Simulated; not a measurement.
**Profile along the Ge–Ge line in Ge (space group I4_1/amd)**

Ge (space group I4_1/amd)

```yaml
crystal:
  lattice:
    - [-2.53881, 2.53881, 1.38939]
    - [2.53881, -2.53881, 1.38939]
    - [2.53881, 2.53881, -1.38939]
  atoms:
    - { symbol: Ge, position: [0.25000, 0.75000, 0.50000] }
    - { symbol: Ge, position: [0.50000, 0.50000, 0.00000] }
```

Fields along a shortest Ge–Ge line of a (100) plane (2.63 Å), from Ge to Ge, interpolated on the slice's grid (step about 0.3 Å). The two Ge are equivalent by symmetry, so the different densities at the two ends come from the interpolation. Level of theory: LDA (plane waves to 420 eV, PAW, scalar-relativistic). k mesh 19×19×19. Inside the PAW spheres the values are not all-electron values, and peaks at nuclei hang on which shells count as valence. Ge was relaxed with its symmetry unable to fall. This is the β-Sn structure, which Ge takes under high pressure, here relaxed at zero pressure; at ambient conditions Ge has the diamond structure (space group No. 227).

| distance from Ge (Å) | valence electron density (e/Å³) | electron localisation function |
|---|---|---|
| 0.00 | 53.71 | x |
| 0.13 | 46.17 | x |
| 0.26 | 25.58 | x |
| 0.39 | 10.22 | x |
| 0.53 | 3.71 | 0.16 |
| 0.66 | 1.56 | 0.30 |
| 0.79 | 0.82 | 0.42 |
| 0.92 | 0.54 | 0.48 |
| 1.05 | 0.43 | 0.52 |
| 1.18 | 0.37 | 0.59 |
| 1.31 | 0.35 | 0.63 |
| 1.45 | 0.37 | 0.59 |
| 1.58 | 0.43 | 0.52 |
| 1.71 | 0.55 | 0.48 |
| 1.84 | 0.82 | 0.42 |
| 1.97 | 1.55 | 0.30 |
| 2.10 | 3.69 | 0.16 |
| 2.24 | 10.20 | x |
| 2.37 | 25.56 | x |
| 2.50 | 46.12 | x |
| 2.63 | 56.33 | x |

x: too close to a nucleus for the ELF to mean much.

Density on the Ge–Ge line (2.63 Å) at its midpoint: 0.35 e/Å³. ELF at that point: 0.6. ELF maximum in the middle third of the Ge–Ge line: 0.63, 1.3 Å from Ge.
